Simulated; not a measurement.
## Does relaxation matter for the field gradients of CsPbBr3?

Start: an entry of the Crystallography Open Database (COD), atoms as given.

Space group Pnma (No. 62); a = 8.2550, b = 11.7590, c = 8.2070 Å.

| site | Wyckoff | site symmetry | x | y | z |
| --- | --- | --- | --- | --- | --- |
| Cs | 4c | .m. | 0.9710 | 0.2500 | 0.9900 |
| Pb | 4b | -1 | 0.0000 | 0.0000 | 0.5000 |
| Br9 | 4c | .m. | 0.5050 | 0.2500 | 0.0460 |
| Br13 | 8d | 1 | 0.2050 | 0.0250 | 0.7930 |

One atom of each set is listed.

Level of theory: DFT, PBE, plane waves and PAW, scalar-relativistic, 420 eV cutoff, Γ-centred 4×3×4 k-points, Fermi–Dirac smearing 0.02 eV.

The largest force at the start is 0.10 eV/Å. Relaxing the ions at fixed cell moves them by 0.278 Å at most (atom 3, Cs) and 0.205 Å rms.

```csv
site,moved (Å),first shell before,first shell after,V_zz before (10²¹ V/m²),η before
Cs,0.278,10 Br at 3.65–4.43 Å; also 2 Br at 4.88 Å,8 Br at 3.62–3.98 Å,3.10,0.16
Pb,0.000,6 Br at 2.96–2.98 Å,6 Br at 3.00–3.01 Å,2.07,0.83
Br9,0.258,"2 Pb at 2.96 Å, angle 165°","2 Pb at 3.01 Å, angle 156°",20.7,0.04
Br13,0.180,"2 Pb at 2.96–2.98 Å, angle 157°","2 Pb at 3.00–3.01 Å, angle 151°",20.0,0.00
```

Problem. How do the gradients change?

Solution. 

| site | V_zz after | η after | change of V_zz |
| --- | --- | --- | --- |
| Cs | -2.08 | 0.99 | – |
| Pb | 0.94 | 0.52 | – |
| Br9 | 20.7 | 0.14 | +0.03 |
| Br13 | 20.0 | 0.02 | 0.00 |

The largest change of V_zz along a kept axis is on Br9, by 0.03. The whole tensor moves most on Pb, by 2.13 along its most changed direction. On Cs, Pb the largest principal value lies along another axis in the second run, so the two V_zz can't be compared directly.

Spin–orbit coupling is left out, which by the program's warning shifts gradients at and beside heavy atoms such as Pb by some per cent, and by up to a factor of two.

Run times: of two timed runs behind this (inputs of 20 atoms), the shorter needed 71 s of wall time and the longer 3.2 min, on 2 threads of Arm Neoverse V2. Launch command: `dft run input.yaml --threads 2 --pin off --max-ram 5120MiB --backend cpu --events-out ev --progress --plain --runs-dir out`. The hosts were shared, and the program was a development build.
